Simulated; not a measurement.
BaS:
```xyz
2
Lattice="0.0000 3.1356 3.1356 3.1356 0.0000 3.1356 3.1356 3.1356 0.0000" Properties=species:S:1:pos:R:3 pbc="T T T"
Ba     0.0000     0.0000     0.0000
S      3.1356     3.1356     3.1356
```

Relaxed with LDA.

Question: Decompose the optical modes at the zone centre into irreducible representations, and say which are infrared and Raman allowed.

Answer: Point group m-3m: Γ_opt = T1u. Infrared: T1u. Raman: none.

Question: Assign frequencies (DFPT, LDA (plane waves, PAW); without the LO–TO term).

Answer: T1u 151 cm⁻¹.

Space group Fm-3m (rock salt). The cell was relaxed with LDA under the symmetry of its start; phonons on a q-mesh show no instability. Scalar-relativistic: spin–orbit coupling is off unless named, which matters more the heavier the elements.

Potentials: the later of the program's two PAW sets.
